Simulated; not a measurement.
Input:

TaTe:
```cif
data_TaTe
_chemical_formula_sum 'Ta1 Te1'
_space_group_name_H-M_alt 'Pm-3m'
_space_group_IT_number 221
_space_group_name_Hall '-P 4 2 3'
_cell_length_a 3.37739
_cell_length_b 3.37739
_cell_length_c 3.37739
_cell_angle_alpha 90.000
_cell_angle_beta 90.000
_cell_angle_gamma 90.000
loop_
_atom_site_label
_atom_site_type_symbol
_atom_site_symmetry_multiplicity
_atom_site_Wyckoff_symbol
_atom_site_fract_x
_atom_site_fract_y
_atom_site_fract_z
_atom_site_occupancy
Ta1 Ta 1 a 0.00000 0.00000 0.00000 1
Te1 Te 1 b 0.50000 0.50000 0.50000 1
```

This is the PBEsol-relaxed structure.

### Question
All from PBEsol (plane waves, PAW), unless another level is named. Estimate the bulk modulus (Birch–Murnaghan fit).

### Answer
161 GPa.

### Question
Predict the elastic constants (relaxed ions, GPa).

### Answer
C11 = 273, C12 = 104, C44 = 103.

The start of the workflow was typed in or built on a structure type; neither database checked (COD, Materials Project) lists it. Its standing as an ambient phase is unchecked. Symmetry was held in the PBEsol relaxation; of distortions, only those at the zone centre were tested. The run is not spin-polarised. With an odd number of electrons in the cell and no spin polarisation, the count alone makes it a metal. As this level gives no gap, shear constants depend on the k-mesh and smearing (Fermi–Dirac, 0.1 eV here). On the denser mesh and wider smearing of the elastic run this cell carries a stress of 0.3 GPa. Scalar-relativistic: spin–orbit coupling is off unless named, which matters more the heavier the elements.

Potentials: the earlier of the program's two PAW sets. The files were generated under PBE; for other functionals the program regenerates the frozen cores, and for LDA and PBEsol the local potential too.
